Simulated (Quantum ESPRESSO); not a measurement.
Ti4O6NF, one run as intended and one with a planted mistake

Simulated, not a measurement. The program is pw.x of Quantum ESPRESSO 7.5 (plane-wave density functional theory). The cell is made up: 12 atoms on a fluorite lattice, with randomly drawn elements, strain and displacements, not relaxed. PseudoDojo standard norm-conserving files (v0.5 for PBE, v0.4.1 for LDA and PBEsol) set the functional; there is no spin polarisation, spin-orbit coupling or dispersion term, and the masses in the input are unused placeholders.

Intended input:

```
&control calculation='scf', pseudo_dir='./dojo.nc.sr.pbe.v0_5.standard.upf', outdir='./o', disk_io='low', tprnfor=.true., tstress=.true. /
&system ibrav=0, nat=12, ntyp=4, nbnd=54, ecutwfc=84.00895049, nosym=.true., tot_charge=0,
 occupations='smearing', smearing='fd', degauss=0.0018374661
/
&electrons conv_thr=7.350e-09, electron_maxstep=60, /
ATOMIC_SPECIES
F 1.0 F.upf
N 1.0 N.upf
O 1.0 O.upf
Ti 1.0 Ti.upf
CELL_PARAMETERS angstrom
4.8865 -0.0125 -0.036
-0.0125 4.8799 0.0067
-0.036 0.0067 4.7732
ATOMIC_POSITIONS angstrom
Ti 0.0212 0.0122 -0.0033
Ti -0.0068 2.4729 2.3617
Ti 2.4551 0.0315 2.3506
Ti 2.4396 2.4494 -0.0397
O 1.2442 1.3108 1.2732
O 1.1833 1.2367 3.5228
O 1.2778 3.6769 1.2233
O 1.2201 3.739 3.5309
O 3.6299 1.2949 1.2017
O 3.6111 1.206 3.551
N 3.6664 3.7022 1.1542
F 3.6161 3.707 3.558
K_POINTS automatic
5 5 5 1 1 1
```

The log is shortened where brackets say so; the opening notice, blank lines, dates and the lines on written files are dropped, and the path of the files is cut. It prints rydbergs, bohrs and kilobars, and counts compression as positive stress. Where no state is partly filled, the Fermi energy that it prints is only some level between the filled and the empty states on the mesh, and need not lie in the true gap.

Log of the intended run:

```
     Program PWSCF v.7.5
     Parallel version (MPI & OpenMP), running on       4 processor cores
     Number of MPI processes:                 4
     Threads/MPI process:                     1
     [start-up lines left out]
     bravais-lattice index     =            0
     lattice parameter (alat)  =       9.2344  a.u.
     unit-cell volume          =     768.0461 (a.u.)^3
     number of atoms/cell      =           12
     number of atomic types    =            4
     number of electrons       =        96.00
     number of Kohn-Sham states=           54
     kinetic-energy cutoff     =      84.0090  Ry
     charge density cutoff     =     336.0358  Ry
     scf convergence threshold =      7.3E-09
     mixing beta               =       0.7000
     number of iterations used =            8  plain     mixing
     Exchange-correlation= PBE
                           (   1   4   3   4   0   0   0)
     [axes and pseudopotential details left out]
   Cartesian axes
     site n.     atom                  positions (alat units)
         1        Ti     tau(   1) = (   0.0043384   0.0024966  -0.0006753  )
         2        Ti     tau(   2) = (  -0.0013915   0.5060523   0.4832965  )
         3        Ti     tau(   3) = (   0.5024098   0.0064461   0.4810250  )
         4        Ti     tau(   4) = (   0.4992379   0.5012433  -0.0081242  )
         5        O      tau(   5) = (   0.2546121   0.2682411   0.2605467  )
         6        O      tau(   6) = (   0.2421496   0.2530773   0.7209031  )
         7        O      tau(   7) = (   0.2614880   0.7524380   0.2503352  )
         8        O      tau(   8) = (   0.2496803   0.7651461   0.7225607  )
         9        O      tau(   9) = (   0.7428199   0.2649873   0.2459150  )
        10        O      tau(  10) = (   0.7389727   0.2467949   0.7266739  )
        11        N      tau(  11) = (   0.7502893   0.7576154   0.2361946  )
        12        F      tau(  12) = (   0.7399959   0.7585976   0.7281064  )
     number of k points=    63  Fermi-Dirac smearing, width (Ry)=  0.0018
                       cart. coord. in units 2pi/alat
        k(    1) = (   0.1010183   0.1002556   0.1029979), wk =   0.0320000
        k(    2) = (   0.1025262   0.0999784   0.3077633), wk =   0.0320000
     [further k points left out]
     Dense  grid:    79875 G-vectors     FFT dimensions: (  54,  54,  54)
     Estimated max dynamical RAM per process >     256.77 MB
     Estimated total dynamical RAM >     968.56 MB
     Initial potential from superposition of free atoms
     starting charge      95.9936, renormalised to      96.0000
     Starting wfcs are   72 randomized atomic wfcs
     total cpu time spent up to now is        3.2 secs
     per-process dynamical memory:   206.3 Mb
     Self-consistent Calculation
     iteration #  1     ecut=    84.01 Ry     beta= 0.70
     Davidson diagonalization with overlap
     ethr =  1.00E-02,  avg # of iterations =  2.0
     total cpu time spent up to now is        8.1 secs
     total energy              =    -740.84930826 Ry
     estimated scf accuracy    <       6.33885352 Ry
     iteration #  2     ecut=    84.01 Ry     beta= 0.70
     Davidson diagonalization with overlap
     ethr =  6.60E-03,  avg # of iterations =  8.4
     total cpu time spent up to now is       18.6 secs
     total energy              =    -732.53988091 Ry
     estimated scf accuracy    <      91.20649523 Ry
     [iterations 3 to 20 left out]
     iteration # 21     ecut=    84.01 Ry     beta= 0.70
     Davidson diagonalization with overlap
     ethr =  1.33E-10,  avg # of iterations =  4.5
     total cpu time spent up to now is      147.2 secs
     total energy              =    -744.39477535 Ry
     estimated scf accuracy    <       0.00000004 Ry
     iteration # 22     ecut=    84.01 Ry     beta= 0.70
     Davidson diagonalization with overlap
     ethr =  4.54E-11,  avg # of iterations =  5.3
     total cpu time spent up to now is      154.0 secs
     End of self-consistent calculation
     [lines on levels left out]
     the Fermi energy is    12.6038 ev
!    total energy              =    -744.39477536 Ry
     estimated scf accuracy    <          4.7E-09 Ry
     smearing contrib. (-TS)   =      -0.00000000 Ry
     internal energy E=F+TS    =    -744.39477536 Ry
     The total energy is F=E-TS. E is the sum of the following terms:
     one-electron contribution =    -187.58284603 Ry
     hartree contribution      =     148.23666068 Ry
     xc contribution           =    -137.17419370 Ry
     ewald contribution        =    -567.87439631 Ry
     convergence has been achieved in  22 iterations
     Forces acting on atoms (cartesian axes, Ry/au):
     atom    1 type  4   force =     0.02318763    0.02080189    0.08473636
     atom    2 type  4   force =     0.02876722   -0.02301706   -0.08175946
     atom    3 type  4   force =    -0.02880709    0.03292152   -0.08054456
     atom    4 type  4   force =    -0.02809707   -0.02879454    0.08917207
     atom    5 type  3   force =    -0.01909718   -0.02516742   -0.06629106
     atom    6 type  3   force =    -0.00695176    0.02567558    0.05875079
     atom    7 type  3   force =    -0.02721870    0.01125940   -0.03856472
     atom    8 type  3   force =    -0.02262423   -0.01669095    0.04490312
     atom    9 type  3   force =     0.02081586   -0.00849992   -0.02206022
     atom   10 type  3   force =     0.01433335    0.01682552    0.02549994
     atom   11 type  2   force =     0.02783944    0.01953981   -0.00866541
     atom   12 type  1   force =     0.01785253   -0.02485382   -0.00517686
     Total force =     0.230659     Total SCF correction =     0.000257
     Computing stress (Cartesian axis) and pressure
          total   stress  (Ry/bohr**3)                   (kbar)     P=       18.64
  -0.00016220   0.00002519   0.00003811          -23.86        3.71        5.61
   0.00002519  -0.00010479  -0.00001431            3.71      -15.42       -2.10
   0.00003811  -0.00001431   0.00064705            5.61       -2.10       95.18
     init_run     :      3.02s CPU      3.13s WALL (       1 calls)
     electrons    :    150.44s CPU    150.77s WALL (       1 calls)
     forces       :      1.12s CPU      1.13s WALL (       1 calls)
     stress       :      3.68s CPU      3.68s WALL (       1 calls)
     [timing details left out]
     PWSCF        :   2m38.36s CPU   2m38.83s WALL
     JOB DONE.
```

A second run has one planted mistake: two atoms have their elements exchanged. The input lines that differ, file-writing options aside:

```
- O 1.2442 1.3108 1.2732
+ F 1.2442 1.3108 1.2732
- F 3.6161 3.707 3.558
+ O 3.6161 3.707 3.558
```

Its log:

```
     Program PWSCF v.7.5
     Parallel version (MPI & OpenMP), running on       4 processor cores
     Number of MPI processes:                 4
     Threads/MPI process:                     1
     [start-up lines left out]
     bravais-lattice index     =            0
     lattice parameter (alat)  =       9.2344  a.u.
     unit-cell volume          =     768.0461 (a.u.)^3
     number of atoms/cell      =           12
     number of atomic types    =            4
     number of electrons       =        96.00
     number of Kohn-Sham states=           54
     kinetic-energy cutoff     =      84.0090  Ry
     charge density cutoff     =     336.0358  Ry
     scf convergence threshold =      7.3E-09
     mixing beta               =       0.7000
     number of iterations used =            8  plain     mixing
     Exchange-correlation= PBE
                           (   1   4   3   4   0   0   0)
     [axes and pseudopotential details left out]
   Cartesian axes
     site n.     atom                  positions (alat units)
         1        Ti     tau(   1) = (   0.0043384   0.0024966  -0.0006753  )
         2        Ti     tau(   2) = (  -0.0013915   0.5060523   0.4832965  )
         3        Ti     tau(   3) = (   0.5024098   0.0064461   0.4810250  )
         4        Ti     tau(   4) = (   0.4992379   0.5012433  -0.0081242  )
         5        F      tau(   5) = (   0.2546121   0.2682411   0.2605467  )
         6        O      tau(   6) = (   0.2421496   0.2530773   0.7209031  )
         7        O      tau(   7) = (   0.2614880   0.7524380   0.2503352  )
         8        O      tau(   8) = (   0.2496803   0.7651461   0.7225607  )
         9        O      tau(   9) = (   0.7428199   0.2649873   0.2459150  )
        10        O      tau(  10) = (   0.7389727   0.2467949   0.7266739  )
        11        N      tau(  11) = (   0.7502893   0.7576154   0.2361946  )
        12        O      tau(  12) = (   0.7399959   0.7585976   0.7281064  )
     number of k points=    63  Fermi-Dirac smearing, width (Ry)=  0.0018
                       cart. coord. in units 2pi/alat
        k(    1) = (   0.1010183   0.1002556   0.1029979), wk =   0.0320000
        k(    2) = (   0.1025262   0.0999784   0.3077633), wk =   0.0320000
     [further k points left out]
     Dense  grid:    79875 G-vectors     FFT dimensions: (  54,  54,  54)
     Estimated max dynamical RAM per process >     256.77 MB
     Estimated total dynamical RAM >     968.56 MB
     Initial potential from superposition of free atoms
     starting charge      95.9936, renormalised to      96.0000
     Starting wfcs are   72 randomized atomic wfcs
     total cpu time spent up to now is        3.2 secs
     per-process dynamical memory:   206.3 Mb
     Self-consistent Calculation
     iteration #  1     ecut=    84.01 Ry     beta= 0.70
     Davidson diagonalization with overlap
     ethr =  1.00E-02,  avg # of iterations =  2.0
     total cpu time spent up to now is        8.1 secs
     total energy              =    -740.75134762 Ry
     estimated scf accuracy    <       6.44327926 Ry
     iteration #  2     ecut=    84.01 Ry     beta= 0.70
     Davidson diagonalization with overlap
     ethr =  6.71E-03,  avg # of iterations =  8.6
     total cpu time spent up to now is       18.7 secs
     total energy              =    -732.30580731 Ry
     estimated scf accuracy    <      94.31802484 Ry
     [iterations 3 to 25 left out]
     iteration # 26     ecut=    84.01 Ry     beta= 0.70
     Davidson diagonalization with overlap
     ethr =  3.20E-11,  avg # of iterations =  1.0
     total cpu time spent up to now is      169.2 secs
     total energy              =    -744.38348144 Ry
     estimated scf accuracy    <       0.00000002 Ry
     iteration # 27     ecut=    84.01 Ry     beta= 0.70
     Davidson diagonalization with overlap
     ethr =  2.56E-11,  avg # of iterations =  5.0
     total cpu time spent up to now is      174.9 secs
     End of self-consistent calculation
     [lines on levels left out]
     the Fermi energy is    12.6611 ev
!    total energy              =    -744.38348145 Ry
     estimated scf accuracy    <          1.3E-09 Ry
     smearing contrib. (-TS)   =      -0.00000000 Ry
     internal energy E=F+TS    =    -744.38348145 Ry
     The total energy is F=E-TS. E is the sum of the following terms:
     one-electron contribution =    -188.05900369 Ry
     hartree contribution      =     148.54100775 Ry
     xc contribution           =    -137.19444892 Ry
     ewald contribution        =    -567.67103658 Ry
     convergence has been achieved in  27 iterations
     Forces acting on atoms (cartesian axes, Ry/au):
     atom    1 type  4   force =    -0.09336911   -0.09517633   -0.03376545
     atom    2 type  4   force =    -0.09524891    0.09930860    0.03317386
     atom    3 type  4   force =     0.09312781   -0.09099449    0.03986869
     atom    4 type  4   force =     0.09281745    0.09085505   -0.03579056
     atom    5 type  1   force =    -0.01654801   -0.02367844   -0.05952554
     atom    6 type  3   force =    -0.00619068    0.02773415    0.05221951
     atom    7 type  3   force =    -0.02918029    0.00600924   -0.03711753
     atom    8 type  3   force =    -0.02503081   -0.01628302    0.04282920
     atom    9 type  3   force =     0.01784290   -0.00924433   -0.02047482
     atom   10 type  3   force =     0.01300766    0.02127887    0.02504652
     atom   11 type  2   force =     0.02928499    0.01763801   -0.00463250
     atom   12 type  3   force =     0.01948701   -0.02744732   -0.00183138
     Total force =     0.304872     Total SCF correction =     0.000084
     Computing stress (Cartesian axis) and pressure
          total   stress  (Ry/bohr**3)                   (kbar)     P=       21.33
  -0.00011829  -0.00001278  -0.00000429          -17.40       -1.88       -0.63
  -0.00001278  -0.00005791  -0.00000240           -1.88       -8.52       -0.35
  -0.00000429  -0.00000240   0.00061130           -0.63       -0.35       89.92
     init_run     :      3.00s CPU      3.12s WALL (       1 calls)
     electrons    :    171.46s CPU    171.74s WALL (       1 calls)
     forces       :      1.12s CPU      1.12s WALL (       1 calls)
     stress       :      3.68s CPU      3.69s WALL (       1 calls)
     [timing details left out]
     PWSCF        :   2m59.36s CPU   2m59.79s WALL
     JOB DONE.
```

|  | intended run | run with the mistake |
| --- | --- | --- |
| free energy (eV) | -10128.007 | -10127.853 |
| smearing term -TS (eV) | 0.0000 | 0.0000 |
| pressure (GPa) | 1.86 | 2.13 |
| largest force component (eV/Å) | 2.293 | 2.553 |
| largest change of a force component (eV/Å) |  | 3.213 |
| iterations | 22 | 27 |

For scale, a rerun of the intended cell at a cutoff of 1437 eV and k mesh 7 x 7 x 7 moved values by no more than 0.002 eV in energy, 0.05 GPa in stress and 0.006 eV/Å in force.